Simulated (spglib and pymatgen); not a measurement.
# ZrO$_{2}$: a form to analyse

Space group Pca2₁ (No. 29); a = 5.283 Å, b = 5.075 Å, c = 5.101 Å, α = 90.00°, β = 90.00°, γ = 90.00°

| atom | site | symmetry | x | y | z |
|---|---|---|---|---|---|
| Zr | 4a | 1 | 0.4697 | 0.7335 | 0.2491 |
| O | 4a | 1 | 0.2701 | 0.4633 | 0.0008 |
| O | 4a | 1 | 0.6350 | 0.0674 | 0.1061 |

**Question.** Treat the ions as point charges Zr +4, O -2: what are the Madelung potentials and the lattice sum per formula unit?

**Answer.** Ewald energy -131.56 eV per ZrO2 (-12693 kJ/mol). Potentials: Zr (4a) -42.45 V, O (4a at 0.270, 0.463, 0.001) 23.95 V, O (4a at 0.635, 0.067, 0.106) 22.70 V (zero of potential: the cell average). This is the point-charge term alone, without repulsion, polarisation or covalency.

Structure: Materials Project mp-556605, relaxed with DFT. (spglib and pymatgen; tolerance 0.01 Å.)
